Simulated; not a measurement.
Input and command of a calculation (plane waves; scalar-relativistic PAW potentials unless the input names others):

```yaml
crystal:
  lattice:
    - [7.4365535748, 0.0, 0.0]
    - [-3.7182767874, 6.4402443124, 0.0]
    - [0.0, 0.0, 3.4418553571]
  atoms:
    - { symbol: Ta, position: [0.3333333333, 0.6666666667, 0.5] }
    - { symbol: Ta, position: [0.6666666667, 0.3333333333, 0.5] }
    - { symbol: Ta, position: [0.0, 0.0, 0.0] }
    - { symbol: Bi, position: [0.377006522, 0.0, 0.0] }
    - { symbol: Bi, position: [0.622993478, 0.622993478, 0.0] }
    - { symbol: Bi, position: [0.0, 0.377006522, 0.0] }
basis:
  ecutwfc: 420
kpoints:
  mp_grid: { grid: [6, 6, 10] }
hamiltonian:
  xc: pbe
  pseudopotentials: { kind: nc }
scf:
  occupations: { method: gaussian, width: 0.1 }
  max_iter: 100
output:
  forces: true
  eigenvalues: true
  stress: true
magnetization:
  spin_polarized: true
  spin_orbit: true
```

```bash
dft run input.yaml --threads 1 --pin off --max-ram 2560MiB --backend cpu --events-out ev --progress --plain --runs-dir out
```

Question: What is wrong with this input?

Answer: The program refuses it, because of spin-orbit coupling on scalar files and without noncollinear: true (magnetization: not typed → {"spin_polarized": true, "spin_orbit": true}; hamiltonian.pseudopotentials: not typed → {"kind": "nc"}). Without those keys it is accepted.

Abridged log:
```
Error: 2 input errors — fix all and re-run
  1. inconsistent input (magnetization.spin_orbit, magnetization.noncollinear): true requires noncollinear: true — spin–orbit coupling acts on 2-spinor wavefunctions; set both flags
  2. inconsistent input (magnetization.spin_orbit, hamiltonian.pseudopotentials.kind): true requires a fully-relativistic hamiltonian.pseudopotentials.kind (nc_fr or paw_fr), or kind: all_electron without datasets and paw, which then solves Dirac's equation on LAPW. paw_fr resolves this project's PAW files (source: dft) by j as it reads them
```